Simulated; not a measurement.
A starting guess for CuI:

```xyz
2
Lattice="3.3802 0.0000 0.0000 0.0000 3.3802 0.0000 0.0000 0.0000 3.3802" Properties=species:S:1:pos:R:3 pbc="T T T"
Cu     0.0000     0.0000     0.0000
I      1.6901     1.6901     1.6901
```

Q: What pressure does PBE (plane waves, PAW) find here?

A: 13.6 GPa.

Q: Cell and atoms are relaxed under the start's symmetry. What changes?

A: The volume grows by 26.3 % and the energy changes by -166 meV/atom; space group Pm-3m. Structure at the end of this first relaxation, on a coarse k-mesh:
```xyz
2
Lattice="3.6540 0.0000 0.0000 0.0000 3.6540 0.0000 0.0000 0.0000 3.6540" Properties=species:S:1:pos:R:3 pbc="T T T"
Cu     0.0000     0.0000     0.0000
I      1.8270     1.8270     1.8270
```

A made-up cell: these elements were put on the sites of a structure type; neither database checked (COD, Materials Project) lists it. It is not the phase usual at ambient conditions (space group No. 216). The PBE relaxation kept the symmetry of its start; whether a distortion lowers the energy is not shown. No spin polarisation was allowed. Scalar-relativistic: spin–orbit coupling is off unless named, which matters more the heavier the elements.

Potentials: the later of the program's two PAW sets.
